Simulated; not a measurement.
**K3Ir2O6 — 193Ir nuclear quadrupole resonance**

Cell: a diffraction structure from the COD whose atoms were relaxed with PBE, the cell held.

Space group R-3:H (No. 148); a = 10.8202, c = 10.5416 Å, γ = 120.00°.

```csv
site,Wyckoff,site symmetry,x,y,z
K,18f,1,0.7023,0.6416,0.5141
Ir7,3a,-3.,0.0000,0.0000,0.0000
Ir8,3b,-3.,0.0000,0.0000,0.5000
Ir9,6c,3.,0.0000,0.0000,0.2568
O11,18f,1,0.8127,0.4593,0.4619
O17,18f,1,0.0287,0.1554,0.3787
```

One atom of each set is listed; the run and its k-mesh use a cell of 22 atoms with edges of 7.17, 7.17, 7.17 Å.

Method: Kohn–Sham DFT, r2SCAN, plane waves and PAW, scalar-relativistic, 500 eV cutoff, Γ-centred 5×5×5 k-points, Fermi–Dirac smearing 0.05 eV.

193Ir: I = 3/2, Q = 751.0 mb (year-2017 value). Static lattice, zero field.

Q: Predict the zero-field 193Ir lines of each site.

A: For I = 3/2 there is one line, ν = (|C_Q|/2)(1 + η²/3)^½.

```csv
site,atoms,V_zz (10²¹ V/m²),C_Q (MHz),η,line frequencies (MHz)
Ir7,1,-23.6,-429,0.00,214.6
Ir8,1,25.3,460,0.00,229.9
Ir9,2,3.67,66.7,0.00,33.3
```

Q: And for ¹⁹¹Ir (I = 3/2, Q = 816.0 mb) on Ir8?

A: C_Q scales with Q to 500 MHz, with lines at 249.8 MHz.

An axis of threefold or higher order runs through Ir7, Ir8 and Ir9, so V_zz lies along it and η is zero.

The largest force is 0.4 eV/Å, so the atoms aren't at the calculated equilibrium and relaxing them would move these values. Spin–orbit coupling is left out, which by the program's warning shifts gradients at and beside heavy atoms such as Ir by some per cent, and by up to a factor of two. With a gap of 0.10 eV under a smearing of 0.05 eV the band edges are partly filled, so small gradients can hang on the smearing and the k-mesh.

The run behind this (22 atoms in its input) needed 3.9 min of wall time on 2 threads of Arm Neoverse N1, with a peak memory of 2 GiB. Command: `dft run input.yaml --threads 2 --pin off --max-ram 5120MiB --backend cpu --events-out ev --progress --plain --runs-dir out`. The host was shared, so the time is rough. The program was a development build.
